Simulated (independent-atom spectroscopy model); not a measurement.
**FeBr₃: photoelectron survey**

Material: FeBr₃, density 4.271 g/cm³ (from a DFT-relaxed cell). Peak areas are calculated for a homogeneous solid (computed cross sections, dipole angular factors, TPP-2M paths, tabulated binding energies of the elements, no chemical shifts). The TPP-2M gap parameter is set to 0, which shortens the paths if the solid is an insulator. Listed are full shells bound by more than 14 eV, with kinetic energy above 150 eV and area above 1 % of the strongest (a doublet is listed only if both partners pass the cuts on binding and kinetic energy, and then whole if its stronger partner passes 1 %); Auger lines and the 2s levels of N, O and F are left out, and shallow levels are bands in real solids.

Conditions: photon energy 1486.7 eV, 54.7° between source and analyser.

Peaks as binding energy (eV) (assignment, relative intensity): 27.0 (Br 4s, 6.1), 52.7 (Fe 3p, 17.9), 69.0 (Br 3d5/2, 53.8), 70.0 (Br 3d3/2, 36.9), 91.3 (Fe 3s, 7.9), 182.0 (Br 3p3/2, 100.0), 189.0 (Br 3p1/2, 51.6), 257.0 (Br 3s, 44.7), 706.8 (Fe 2p3/2, 71.3), 719.9 (Fe 2p1/2, 36.5), 844.6 (Fe 2s, 27.0).

Question: How do the shares of the listed intensity compare with the atomic fractions?

Answer: Br: 64.6 % of the intensity, 75.0 % of the atoms; Fe: 35.4 % of the intensity, 25.0 % of the atoms. Subshell cross sections and mean free paths differ from peak to peak.
